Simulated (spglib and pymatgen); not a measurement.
Film: OsO2, P4₂/mnm (No. 136), a = b = 4.4782 Å, c = 3.2091 Å, α = β = γ = 90.00°.

Substrate: CaF2, Fm-3m (No. 225), a = b = c = 5.5160 Å, α = β = γ = 90.00°; face (001).

Task: How well do low-index faces of OsO2 match CaF2 (001)? Give a small common cell within about 3 % in length and 1 % in angle.

Result: One answer among several that fit: lattice matching after Zur and McGill, cells up to 250 Å², about 3 % in length and 1 % in angle, strain as put on the film; geometry alone, chemistry at the interface ignored.

| film face | film meshes | substrate meshes | area (Å²) | side 1 (Å) | side 2 (Å) | angle (°) | strain 1 (%) | strain 2 (%) |
|---|---|---|---|---|---|---|---|---|
| (001) | 4 | 5 | 76.1 | 8.72 | 8.72 | 90.0 | -2.6 | -2.6 |
| (100) | 15 | 14 | 213.0 | 5.52 | 38.61 | 90.0 | +0.1 | -1.3 |
| (110) | 10 | 13 | 197.8 | 14.06 | 14.06 | 90.0 | -1.0 | -1.8 |
| (101) | 5 | 8 | 121.7 | 5.52 | 22.06 | 90.0 | +0.1 | -1.5 |

CaF2: Structure: Materials Project mp-2741, relaxed with DFT.

The structure is the DFT-relaxed one (GGA, GGA+U or r2SCAN) of Materials Project entry mp-996. (spglib and pymatgen; tolerance 0.01 Å.)
